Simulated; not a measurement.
CaS (rock salt)

```
CELL_PARAMETERS angstrom
      0.00000     2.84790     2.84790
      2.84790     0.00000     2.84790
      2.84790     2.84790     0.00000
ATOMIC_POSITIONS crystal
  Ca 0.00000 0.00000 0.00000
  S  0.50000 0.50000 0.50000
```

Grid over V/V₀ and (c/a)/(c/a)₀, subscript 0 meaning the relaxed cell; the conventional c axis lies along z; no internal relaxation.

The numbers are results of r2SCAN (plane waves to 500 eV, PAW, scalar-relativistic), not measurements. k mesh 10×10×10 (Γ-centred), Fermi-Dirac smearing 0.05 eV. Energies are smeared free energies. Compression counts positive. CaS was relaxed with its symmetry unable to fall. The zero of ΔE is the relaxed starting cell.

ΔE (meV/atom), with V/V₀ across and (c/a)/(c/a)₀ down:

| (c/a)/(c/a)₀ \ V/V₀ | 0.960 | 0.980 | 1.000 | 1.020 | 1.040 |
|---|---|---|---|---|---|
| 0.960 | 18.6 | 12.1 | 9.5 | 10.5 | 14.7 |
| 0.980 | 10.2 | 4.3 | 2.3 | 3.8 | 8.6 |
| 1.000 | 7.6 | 1.8 | 0.0 | 1.7 | 6.6 |
| 1.020 | 10.0 | 4.1 | 2.1 | 3.6 | 8.4 |
| 1.040 | 16.9 | 10.4 | 7.9 | 9.0 | 13.4 |

σzz (GPa), with V/V₀ across and (c/a)/(c/a)₀ down:

```
(c/a)/(c/a)₀ \ V/V₀  0.960  0.980  1.000  1.020  1.040
-------------------  -----  -----  -----  -----  -----
0.960                 7.01   5.20   3.56   2.07   0.72
0.980                 4.70   3.09   1.63   0.31  -0.88
1.000                 2.72   1.29   0.00  -1.17  -2.22
1.020                 1.04  -0.23  -1.38  -2.41  -3.34
1.040                -0.39  -1.52  -2.53  -3.44  -4.25
```

Key numbers:

| Item | Result |
|---|---|
| Shear modulus C′ = (C11 − C12)/2 (fit, atoms clamped) | 56 GPa |
| Lowest place on the grid | V/V₀ = 1.000, (c/a)/(c/a)₀ = 1.000 (0.0 meV/atom) |
| Highest place on the grid | V/V₀ = 0.960, (c/a)/(c/a)₀ = 0.960 (18.6 meV/atom) |

(Under strain, the slope of the energy per volume gives the stress and its curvature an elastic modulus.)
